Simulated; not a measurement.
## Bi₂Se₃, one structure, two calculations

Cell: a computed structure from the Materials Project (it need not be an observed phase) whose atoms were relaxed with PBE, the cell held.

```
Bi Se
1.0
     2.09568    1.20994    9.97623
    -2.09568    1.20994    9.97623
     0.00000   -2.41989    9.97623
Bi Se
2 3
Direct
  0.39818 0.39818 0.39818
  0.60182 0.60182 0.60182
  0.00000 0.00000 0.00000
  0.21632 0.21632 0.21632
  0.78368 0.78368 0.78368
```

Sites (sets of like atoms) are named by element and the number of their first atom in this list.

First run. All values are calculated (DFT, PBE, plane waves and PAW, scalar-relativistic, 420 eV cutoff, Γ-centred 8×8×8 k-points, Fermi–Dirac smearing 0.02 eV), not measured.

```tsv
site	atom	V_zz (10²¹ V/m²)	η
Bi	1	0.36	0.00
Se3	3	7.04	0.00
Se4	4	-3.13	0.00
```

Second run. The same atoms and settings, except that the functional is LDA.

**Question.** Given the first result, estimate the second.

**Answer.** 

| site | atom | V_zz | η | change of V_zz |
| --- | --- | --- | --- | --- |
| Bi | 1 | 0.33 | 0.00 | -0.03 |
| Se3 | 3 | 6.97 | 0.00 | -0.07 |
| Se4 | 4 | -3.04 | 0.00 | +0.09 |

The largest change of V_zz is on Se4, from -3.13 to -3.04. In per cent, |V_zz| changes by -3 to -1 on Se (all sites that start above 0.5).

Spin–orbit coupling is left out, which by the program's warning shifts gradients at and beside heavy atoms such as Bi by some per cent, and by up to a factor of two.
For the first run: With a gap of 0.4 eV on this mesh, small gradients can still move by 0.1 × 10²¹ V/m² or more as the k-mesh gets denser.
For the second run: With a gap of 0.3 eV on this mesh, small gradients can still move by 0.1 × 10²¹ V/m² or more as the k-mesh gets denser.

Cost: of two timed runs behind this (inputs of 5 atoms), the shorter needed 4.7 s of wall time and the longer 10 s, on 4 threads of Intel Xeon 6975P-C (Granite Rapids). Launch command: `dft run input.yaml --threads 4 --pin off --max-ram 10240MiB --backend cpu --events-out ev --progress --plain --runs-dir out`. The hosts were shared with other jobs. The program was a development build.
